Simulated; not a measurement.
Relaxed structure of CS2 on the (100) surface of HfN, one molecule per 41.4 Å² (the molecule's atoms stand last):

```xyz
27
Lattice="6.4316 0.0000 0.0000 0.0000 6.4316 0.0000 0.0000 0.0000 22.5478" Properties=species:S:1:pos:R:3 pbc="T T T"
Hf    1.6079    1.6079    8.0000
Hf    1.6079    4.8237    8.0000
Hf    4.8237    1.6079    8.0000
Hf    4.8237    4.8237    8.0000
N     3.2158    3.2158    8.0000
N     3.2158    0.0000    8.0000
N     0.0000    3.2158    8.0000
N     0.0000    0.0000    8.0000
Hf    3.2141    3.2166   10.2266
Hf    3.2164   -0.0008   10.2360
Hf    0.0010    3.2158   10.2357
Hf    0.0009   -0.0003   10.2458
N     4.8264    4.8250   10.1875
N     4.8245    1.6082   10.1950
N     1.6056    4.8254   10.1908
N     1.6063    1.6052   10.1880
Hf    4.8376    4.8326   12.3714
Hf    4.8048    1.6259   12.4661
Hf    1.6301    4.8038   12.4744
Hf    1.5976    1.5959   12.3708
N     0.0007   -0.0011   12.5859
N     0.0027    3.2137   12.5465
N     3.2178   -0.0008   12.5502
N     3.2158    3.2148   12.4658
S     4.3275    2.1586   15.2957
C     3.1932    3.2617   15.5273
S     2.0545    4.3612   15.2826
```

Theory: DFT PBE, scalar-relativistic, plane waves, PAW. Settings: cutoff 420 eV, Γ-centred mesh 3×3×1 on the computed 27-atom cell, Gaussian smearing of 0.10 eV; no spin polarisation. The cell repeats along c with a dipole correction in the vacuum.

The slab and the molecular layer are also computed alone at these places.

(1) How does the adsorption energy per molecule split into interaction and deformation?

(2) How much charge moves across the plane at z = 13.93 Å, midway between slab and molecule?

(3) How does the density difference (whole less rigid parts, positive where electrons gather), summed over the plane, run along c?

Answers

(1) E_ads = -0.610 eV: interaction of the rigid parts -1.035 eV, deformation of the slab +0.224 eV, deformation of the molecule with its lateral interactions +0.200 eV.

(2) About 0.17 electrons a cell move up to the molecule; half the integral of |Δρ| is 0.70 e.

(3) (z (Å), Δρ (e/Å)): (6.06, -0.025), (6.20, -0.025), (6.34, -0.022), (6.62, -0.008), (6.76, 0.003), (6.91, 0.018), (7.05, 0.034), (7.33, 0.054), (7.47, 0.045), (7.61, 0.021), (7.75, -0.002), (7.89, -0.003), (8.17, 0.018), (8.31, 0.019), (8.46, 0.015), (8.60, 0.006), (8.74, -0.002), (9.02, -0.009), (9.16, -0.008), (9.30, -0.006), (9.44, -0.004), (9.72, -0.012), (9.86, -0.020), (10.01, -0.020), (10.15, 0.002), (10.29, 0.039), (10.57, 0.039), (10.71, 0.003), (10.85, -0.029), (10.99, -0.045), (11.27, -0.044), (11.41, -0.032), (11.56, -0.012), (11.70, 0.014), (11.84, 0.031), (12.12, -0.014), (12.26, -0.042), (12.40, -0.030), (12.54, 0.011), (12.68, 0.008), (12.96, -0.205), (13.11, -0.277), (13.25, -0.269), (13.39, -0.201), (13.67, -0.008), (13.81, 0.083), (13.95, 0.159), (14.09, 0.210), (14.23, 0.229), (14.52, 0.159), (14.66, 0.080), (14.80, -0.001), (14.94, -0.057), (15.22, -0.068), (15.36, -0.079), (15.50, -0.077), (15.64, -0.011), (15.78, 0.083), (16.07, 0.111), (16.21, 0.080), (16.35, 0.052), (16.49, 0.032), (16.63, 0.019), (16.91, 0.006), (17.05, 0.003), (17.19, 0.002), (17.33, 0.001), (17.62, 0.000), (17.76, 0.000), (17.90, 0.000)

Wall time of the runs, where recorded: PBE single point (3 runs, 3 to 27 atoms), 2.5 to 58 s each on 4 threads; PBE cell relaxation (2 atoms), 76 s on one thread; PBE relaxation (4 runs, 3 to 27 atoms), 17 s to 43 min each on 4 threads. They ran on various Arm Neoverse and Intel Xeon processors. Launch command of the longest: `dft run input.yaml --threads 4 --pin off --max-ram 10240MiB --backend cpu --events-out ev --progress --plain --runs-dir out`. This isn't a like-for-like benchmark. The hosts were shared, and the program was a development build.
